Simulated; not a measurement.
# Computed properties of SiOs

SiOs:
```xyz
2
Lattice="2.9354 0.0000 0.0000 0.0000 2.9354 0.0000 0.0000 0.0000 2.9354" Properties=species:S:1:pos:R:3 pbc="T T T"
Si     1.4677     1.4677     1.4677
Os     0.0000     0.0000     0.0000
```

Space group Pm-3m (No. 221), CsCl type; conventional cell a = 2.9354 Å, b = 2.9354 Å, c = 2.9354 Å, α = 90.00°, β = 90.00°, γ = 90.00°.

Method: r²SCAN in a plane-wave PAW code. The cell and atoms are relaxed at this level. Other levels are named where they apply.

**Cell and energy**

```json
{
  "volume_per_atom": "12.65 Å³",
  "density": "14.33 g/cm³",
  "Formation energy from the elements (no fitted shifts)": "-0.35 eV/atom"
}
```

**Electronic structure**

```json
{
 "electronic_character": "metallic (no gap)",
 "Density of states at the Fermi level": "0.11 states/eV per atom (mean over ±0.08 eV)",
 "Gap with spin–orbit coupling": "none (metallic)"
}
```

**Mechanics**

```json
{
  "Bulk modulus (Birch–Murnaghan fit)": "316 GPa",
  "Pressure derivative B′": "4.8"
}
```

**Charges**

```json
{
  "bader_charges": "Si +1.08, Os -1.08 e"
}
```

The workflow started from a Materials Project entry (that database holds measured and hypothetical structures alike); the Crystallography Open Database copy checked does not list it. COD files the formula under space group No. 198. Whether it is the stable phase at ambient conditions was not checked. The cell was relaxed with r²SCAN under the symmetry of its start; whether a distortion lowers the energy is not shown. No spin polarisation was allowed. The references are the lowest solids computed at this level, not always the standard phases. Spin–orbit coupling is left out wherever it is not named.

Potentials: the later of the program's two PAW sets.
